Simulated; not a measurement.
Nb4GaSe8 in space group F-43m (No. 216; Nb on 16e, Ga on 4c, Se on 16e, Se on 16e) at seven volumes, r²SCAN in a plane-wave PAW code, atoms relaxed at each in a fixed cubic cell. One row is withheld.

```
V (Å³/atom)  P (GPa)
-----------  -------
20.195          8.95
20.861          5.41
21.527          2.46
22.192          0.00
22.858         -2.04
23.524         -3.73
24.190             ?
```

Q: Fit the shown pressures and predict the withheld one.

A: Third-order Birch–Murnaghan: P = (3/2)B₀(x^(7/2) − x^(5/2))[1 + (3/4)(B′ − 4)(x − 1)] with x = (V₀/V)^(2/3). Least squares on the six rows gives V₀ = 22.194 Å³/atom, B₀ = 74.46 GPa, B′ = 5.12. At V = 24.190, x = 0.9442 and P = -5.15 GPa. The run itself gave -5.11 GPa.

The workflow started from a Materials Project entry (that database holds measured and hypothetical structures alike); the Crystallography Open Database files this formula in space group No. 216, but the cells were not matched. Its standing as an ambient phase is unchecked. The cell was relaxed with r²SCAN under the symmetry of its start; its stability against distortions is not shown here. No spin polarisation was allowed.

Potentials: the later of the program's two PAW sets.
